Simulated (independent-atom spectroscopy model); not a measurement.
# Pr₂MgMo₄O₁₂: X-ray fluorescence

Material: Pr₂MgMo₄O₁₂, density 5.808 g/cm³ (from a DFT-relaxed cell). Calculated with the Sherman equation for a thick sample under monochromatic light: primary fluorescence only, ideal detector. Only a fixed set of main lines is modelled (Kα, Kβ; from Sc Lℓ, Lη, Lα, Lβ1-4,6,15, Lγ1-3; from Gd Mα and Mβ, which are rough), and Siegbahn partners within 80 eV are merged at their weighted mean. Lines under 1 keV or 0.3 % are left out.

Conditions: 15 keV photons, incidence 45°, take-off 45° from the surface.

| energy (keV) | assignment | relative intensity | depth (μm) |
| --- | --- | --- | --- |
| 2.293 | Mo Lα1,2 | 7.3 | 1.1 |
| 2.395 | Mo Lβ1 | 2.7 | 1.2 |
| 2.467 | Mo Lβ3,4 | 1.6 | 1.3 |
| 2.518 | Mo Lβ2,15 | 0.31 | 1.4 |
| 4.453 | Pr Lℓ | 3.0 | 2.4 |
| 4.929 | Pr Lη | 1.5 | 3.1 |
| 5.031 | Pr Lα1,2 | 100.0 | 3.2 |
| 5.489 | Pr Lβ1 | 71.3 | 4.0 |
| 5.497 | Pr Lβ4 | 13.0 | 4.0 |
| 5.593 | Pr Lβ3 | 20.5 | 4.1 |
| 5.660 | Pr Lβ6 | 1.2 | 4.2 |
| 5.851 | Pr Lβ2,15 | 23.2 | 4.6 |
| 6.327 | Pr Lγ1 | 11.7 | 3.9 |
| 6.610 | Pr Lγ2,3 | 7.1 | 3.7 |

The depth is the 1/e sampling depth of each line in this geometry.

No peak is listed for Mg, O: its lines are not excited, lie outside the range or fall under the cut.
